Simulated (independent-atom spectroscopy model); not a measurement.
# X-ray reflectivity of B₄C / Nb₂O₅ / Si

Model calculation of the specular X-ray reflectivity by Parratt recursion with Névot-Croce roughness and Henke factors; no beam divergence or background; θ is the grazing angle of incidence, not 2θ. Photon energy 10000 eV; layers from the top.

| layer | density (g/cm³) | thickness (nm) | roughness of its top (nm) |
| --- | --- | --- | --- |
| B₄C | 2.15 | 22.1 | 0.21 |
| Nb₂O₅ | 4.11 | 37.6 | 0.24 |
| Si | 2.33 | substrate | 0.55 |

(θ (°), log₁₀ R): (0.060, 0.00), (0.070, 0.00), (0.080, 0.00), (0.090, 0.00), (0.100, 0.00), (0.110, 0.00), (0.120, 0.00), (0.130, 0.00), (0.140, 0.00), (0.150, 0.00), (0.160, 0.00), (0.170, -0.01), (0.180, -0.01), (0.190, -0.04), (0.200, -0.11), (0.210, -0.12), (0.220, -0.13), (0.230, -0.23), (0.240, -0.77), (0.250, -0.94), (0.260, -0.85), (0.270, -1.21), (0.280, -2.21), (0.290, -2.75), (0.300, -2.83), (0.310, -2.74), (0.320, -1.84), (0.330, -1.55), (0.340, -1.55), (0.350, -1.80), (0.360, -2.16), (0.370, -2.09), (0.380, -1.87), (0.390, -1.85), (0.400, -2.06), (0.410, -2.57), (0.420, -3.93), (0.430, -3.42), (0.440, -3.16), (0.450, -3.78)

The reflectivity stays below one half from 0.24° on. Away from its ends the grid shows 4 minima deeper than 0.02 in log₁₀ R, and log₁₀ R is -3.8 at 0.45°.
